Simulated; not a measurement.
Relaxed YN (rock salt):

```
CELL_PARAMETERS angstrom
      0.00000     4.89567     4.89567
      2.44784     0.00000     2.44784
      2.44784     2.44784     0.00000
ATOMIC_POSITIONS crystal
  N  0.00000 0.00000 0.00000
  N  0.50000 0.00000 0.00000
  Y  0.25000 0.50000 0.50000
  Y  0.75000 0.50000 0.50000
```

The atoms are displaced by Q × the pattern below (from a DFPT mode at L = (0.5, 0.0, 0.0), largest move 1; Q in Å), at fixed cell. It is one choice among 2 degenerate patterns. (q is in reciprocal vectors of the primitive cell; the cell shown is doubled to hold the pattern.)

```csv
atom,x,y,z
Y3,-0.285,0.520,-0.805
Y4,0.285,-0.520,0.805
```

Atoms not listed stay in place.

All values below come from r2SCAN (plane waves to 500 eV, PAW, scalar-relativistic). k mesh 6×12×12 (Γ-centred), Fermi-Dirac smearing 0.05 eV. Energies are smeared free energies. YN is run without spin polarisation. YN was relaxed with its symmetry unable to fall. ΔE is measured from the undisplaced structure.

The scan covers Q from -0.100 to 0.100 Å in 13 points.

Problem. Is this a single well or a double well?

Solution. A single well with its minimum at or next to zero displacement.

Problem. Which space group does the distorted structure have?

Solution. P-1 (No. 2), lowered from Fm-3m.

Problem. What is the energy change at Q = 0.100 Å?

Solution. 61.6 meV/cell.

Problem. What harmonic wavenumber does the curvature at Q = 0 give?

Solution. 137 cm⁻¹.

(For displaced atoms, the force is minus the slope of the energy, and its curvature is a force constant, which sets phonon frequencies.)
